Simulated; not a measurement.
SiS2:
```xyz
6
Lattice="-2.7067 4.7754 2.7634 2.7067 -4.7754 2.7634 2.7067 4.7754 -2.7634" Properties=species:S:1:pos:R:3 pbc="T T T"
S      1.1736     1.1404     0.0000
S      1.5331     3.6350     2.7634
S      1.5331     5.9158     0.0000
S      1.1736    -1.1404     2.7634
Si     0.0000     0.0000     4.1451
Si     0.0000     0.0000     1.3817
```

Tensor components refer to the Cartesian frame of this cell.

Task: Give the high-frequency dielectric tensor and the Born effective charge tensors of the independent atoms from DFPT, PBE+D3(BJ) in a plane-wave PAW code.

Result: 
ε∞:
```
3.67  0.00  0.00
0.00  3.86  0.00
0.00  0.00  5.31
```
Z* of atom 1 (S), rows: field, columns: displacement, in e:
```
-0.71  -0.32   0.00
-0.40  -0.74   0.00
 0.00   0.00  -2.13
```
Z* of atom 5 (Si), rows: field, columns: displacement, in e:
```
1.42  0.00  0.00
0.00  1.48  0.00
0.00  0.00  4.27
```

Static charges for comparison (Bader): S1 -1.28, Si5 +2.56 e. Born charges measure polarisation by displacement and can exceed these by far.

Space group Ibam. The cell was relaxed with PBE+D3(BJ) under the symmetry of its start.

Potentials: the later of the program's two PAW sets.
